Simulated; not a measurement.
NbC:
```yaml
crystal:
  lattice:
    - [0.00000, 2.24084, 2.24084]
    - [2.24084, 0.00000, 2.24084]
    - [2.24084, 2.24084, 0.00000]
  atoms:
    - { symbol: Nb, position: [0.00000, 0.00000, 0.00000] }
    - { symbol: C, position: [0.50000, 0.50000, 0.50000] }
```

Relaxed with r²SCAN. Special points in fractions of this cell's reciprocal vectors: Γ (0.000, 0.000, 0.000); X (0.500, 0.000, 0.500); U (0.625, 0.250, 0.625); K (0.375, 0.375, 0.750); L (0.500, 0.500, 0.500); W (0.500, 0.250, 0.750).

Task: List the band energies nearest the Fermi level at these points for r²SCAN in a plane-wave PAW code.

Result: In eV from the Fermi level; about four levels below and three above (degenerate sets whole), none deeper than 8.9 eV; … stands for higher levels left out; points with the same levels are listed once.

```tsv
k	below	above
Γ	-1.28 -1.28 -1.28 -0.30 -0.30 -0.30	…
X	-4.17 -4.08 -1.46 -1.46	2.02 3.35 3.35
U	-5.33 -4.42 -3.71 -0.27	2.60 3.56 5.74
L	-7.82 -5.38 -5.38	2.24 2.24 3.76
W	-4.88 -4.55 -4.55	1.63 1.63 3.36
```

Space group Fm-3m (rock salt). The cell was relaxed with r²SCAN under the symmetry of its start; of distortions, only those at the zone centre were tested. The run is not spin-polarised. Spin–orbit coupling is left out wherever it is not named.

Potentials: the later of the program's two PAW sets.
